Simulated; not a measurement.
Input:

Starting cell, Cu3N (ReO3 type, space group Pm-3m):

```xyz
4
Lattice="3.8270 0.0000 0.0000 0.0000 3.8270 0.0000 0.0000 0.0000 3.8270" Properties=species:S:1:pos:R:3 pbc="T T T"
N      0.0000     0.0000     0.0000
Cu     1.9135     0.0000     0.0000
Cu     0.0000     0.0000     1.9135
Cu     0.0000     1.9135     0.0000
```

Two-dimensional scan of atom 4 (Cu, nearest neighbour N at 1.913 Å; its periodic images, 3.8 Å or more away, move with it): u runs along (0.707, 0.707, 0.000), v along (0.000, 0.000, 1.000) (Cartesian). Cell and other atoms are fixed.

The numbers are results of PBE (plane waves to 420 eV, PAW, scalar-relativistic), not measurements. k mesh 7×7×7 (Γ-centred), Fermi-Dirac smearing 0.05 eV. Energies are smeared free energies. Cu3N is run without spin polarisation. Cu3N was relaxed with its symmetry unable to fall. The zero of ΔE is the undisplaced structure. Axes are in Å.

The scan covers u from -0.290 to 0.290 Å in 5 points and v from -0.290 to 0.290 Å in 5 points.

### Question
In which direction of the plane is the atom held most weakly?

### Answer
Along v.

### Question
What are the two principal curvatures of the energy at the centre?

### Answer
1.9 and 10.6 eV/Å².

(A displaced cell: forces are minus the slopes of the energy, force constants its curvatures, and phonons follow from these.)
